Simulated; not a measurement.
Polymorphs of AlN, each relaxed with r²SCAN in a plane-wave PAW code:

A: zinc blende (F-43m), a = 4.3698 Å, b = 4.3698 Å, c = 4.3698 Å, α = 90.00°, β = 90.00°, γ = 90.00°

B: P6_3mc, a = b = 3.0972 Å, c = 10.0339 Å, α = β = 90.00°, γ = 120.00°

C: wurtzite (P6_3mc), a = 3.1066 Å, b = 3.1066 Å, c = 4.9786 Å, α = 90.00°, β = 90.00°, γ = 120.00°

D: P4/mmm, a = b = 2.6721 Å, c = 4.2498 Å, α = β = γ = 90.00°

E: Pm-3n, a = b = c = 5.329 Å, α = β = γ = 90.00°

F: rock salt (Fm-3m), a = 4.038 Å, b = 4.038 Å, c = 4.038 Å, α = 90.00°, β = 90.00°, γ = 90.00°

Question: Put the candidates in order of energy per atom at 0 K, lowest first, for r²SCAN.

Answer: C (+0 meV/atom), B (+13 meV/atom), A (+24 meV/atom), E (+134 meV/atom), F (+169 meV/atom), D (+779 meV/atom)

Question: Give each one's gap.

Answer: A 3.94 eV; B 4.67 eV; C 4.88 eV; D 0.85 eV; E 3.01 eV; F 5.52 eV.

Constructed cells (a structure type filled with these elements, in neither database checked): D. Typed or built starts, not in the databases checked: E. Not the usual ambient phase: A; B; D; E; F. Weakly bound layers, chains or molecules computed without a dispersion correction, so cells and soft constants are ill determined: D. Unstable at this level: D. All cells were relaxed under the symmetry of their starts (and spin orders); stability against distortions was not tested throughout.

Energies hold the estimated change up to a 700 eV cutoff; steps of a few meV lie near the error of the meshes.

Potentials: the later of the program's two PAW sets.
